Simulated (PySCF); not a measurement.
A molecule has these computed properties:

dipole moment (M06-2X/def2-TZVP, PySCF; gas phase, geometry TPSSh-D3(BJ)/def2-SVP): 3.24 D
dipole moment (PBE/def2-TZVP, PySCF; gas phase, geometry TPSSh-D3(BJ)/def2-SVP): 3.11 D
orbital gap (PBE/def2-TZVP, PySCF; gas phase, geometry TPSSh-D3(BJ)/def2-SVP): 5.72 eV
mean static polarisability (M06-2X/def2-TZVP, PySCF; gas phase, geometry TPSSh-D3(BJ)/def2-SVP): 56.5 bohr³
orbital gap (M06-2X/def2-TZVP, PySCF; gas phase, geometry TPSSh-D3(BJ)/def2-SVP): 10.49 eV
highest occupied level (M06-2X/def2-TZVP, PySCF; gas phase, geometry TPSSh-D3(BJ)/def2-SVP): -10.26 eV
highest occupied level (PBE/def2-TZVP, PySCF; gas phase, geometry TPSSh-D3(BJ)/def2-SVP): -7.65 eV
mean static polarisability (PBE/def2-TZVP, PySCF; gas phase, geometry TPSSh-D3(BJ)/def2-SVP): 60.1 bohr³

Question: Identify it.
A. CH3ClF2Si (SMILES C[Si](F)(F)Cl)
B. CH3BrF2Ge (SMILES [CH3][Ge]([F])([F])[Br])
C. C3H2F2O (SMILES FC1=C(F)OC1)
D. CH6GeOSi (SMILES C[O][Ge][SiH3])

Answer: B, CH3BrF2Ge (SMILES [CH3][Ge]([F])([F])[Br]). The others differ: CH6GeOSi (SMILES C[O][Ge][SiH3]) has orbital gap 2.01 eV (PBE/def2-TZVP, PySCF; gas phase, geometry B3LYP-D3(BJ)/def2-SVP) and highest occupied level -5.33 eV (PBE/def2-TZVP, PySCF; gas phase, geometry B3LYP-D3(BJ)/def2-SVP); C3H2F2O (SMILES FC1=C(F)OC1) has dipole moment 1.53 D (PBE/def2-TZVP, PySCF; gas phase, geometry B3LYP-D3(BJ)/def2-SVP) and dipole moment 1.74 D (M06-2X/def2-TZVP, PySCF; gas phase, geometry B3LYP-D3(BJ)/def2-SVP); CH3ClF2Si (SMILES C[Si](F)(F)Cl) has orbital gap 8.07 eV (PBE/def2-TZVP, PySCF; gas phase, geometry PBE0-D3(BJ)/def2-SVP) and dipole moment 2.32 D (PBE/def2-TZVP, PySCF; gas phase, geometry PBE0-D3(BJ)/def2-SVP).
